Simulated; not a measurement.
InGa₃Sb₃As:
```
CELL_PARAMETERS angstrom
      4.30616     0.00000     0.00000
      0.00000     4.32077     0.00000
      0.00000     0.00000    12.23420
ATOMIC_POSITIONS crystal
  In 0.00000 0.00000 0.98721
  As 0.00000 0.50000 0.86234
  Ga 0.50000 0.50000 0.75450
  Sb 0.50000 0.00000 0.62998
  Ga 0.00000 0.00000 0.50488
  Sb 0.00000 0.50000 0.38011
  Ga 0.50000 0.50000 0.25453
  Sb 0.50000 0.00000 0.13090
```

This is the PBEsol-relaxed structure.

Q: All from the unnamed program at the PBEsol level (PAW), unless another level is named. Predict the electronic character.

A: no gap, with almost no states at the Fermi level (zero-gap or semimetallic).

Q: Predict the formation energy from the elements (no fitted shifts).

A: -0.13 eV/atom.

Space group Pmm2. The start of the workflow was typed in or built on a structure type; neither database checked (COD, Materials Project) lists it. Whether it is the stable phase at ambient conditions was not checked. Symmetry was held in the PBEsol relaxation; its stability against distortions is not shown here. The references are the lowest solids computed at this level, not always the standard phases. Scalar-relativistic: spin–orbit coupling is off unless named, which matters more the heavier the elements.

Potentials: the earlier of the program's two PAW sets. The files were generated under PBE; for other functionals the program regenerates the frozen cores, and for LDA and PBEsol the local potential too.
